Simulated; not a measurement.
Q: Write an input for a single-point calculation of Th3Pa with PBEsol (scalar-relativistic), a cutoff of 420 eV (density cutoff 4 times that), a Γ-centred 6×6×6 mesh and Gaussian smearing of 0.05 eV, with collinear spin, starting moments 2.00, 0.00, 0.00, 0.00 μB on the atoms in order. Forces, stress and eigenvalues are wanted, and also Löwdin populations. The structure:
```
Pa Th
1.0
     5.0601939236    0.0000000000    0.0000000000
     0.0000000000    5.0601939236    0.0000000000
     0.0000000000    0.0000000000    5.0601939236
Pa Th
1 3
Direct
  0.0000000000 0.0000000000 0.0000000000
  0.0000000000 0.5000000000 0.5000000000
  0.5000000000 0.0000000000 0.5000000000
  0.5000000000 0.5000000000 0.0000000000
```

A: 
```yaml
crystal:
  lattice:
    - [5.0601939236, 0.0, 0.0]
    - [0.0, 5.0601939236, 0.0]
    - [0.0, 0.0, 5.0601939236]
  atoms:
    - { symbol: Pa, position: [0.0, 0.0, 0.0], spin: 2.0 }
    - { symbol: Th, position: [0.0, 0.5, 0.5] }
    - { symbol: Th, position: [0.5, 0.0, 0.5] }
    - { symbol: Th, position: [0.5, 0.5, 0.0] }
basis:
  ecutwfc: 420
  ecutrho_ratio: 4
kpoints:
  mp_grid: { grid: [6, 6, 6] }
hamiltonian:
  xc: pbesol
scf:
  occupations: { method: gaussian, width: 0.05 }
output:
  forces: true
  stress: true
  eigenvalues: true
  populations: true
magnetization:
  spin_polarized: true
```

Run as written, it has 49 valence electrons, 2517 plane waves at Γ, 48 symmetry operations and 20 irreducible k-points; it took 13 SCF iterations in all. 

The chain of runs began from a structure of the Materials Project database, expanded in volume; all values here are this work's own. Such entries can be computed or ordered models and not known phases.

The PBEsol single point behind this (4 atoms in its input) took 7.7 s on 4 threads (processor not recorded). The program was a development build.
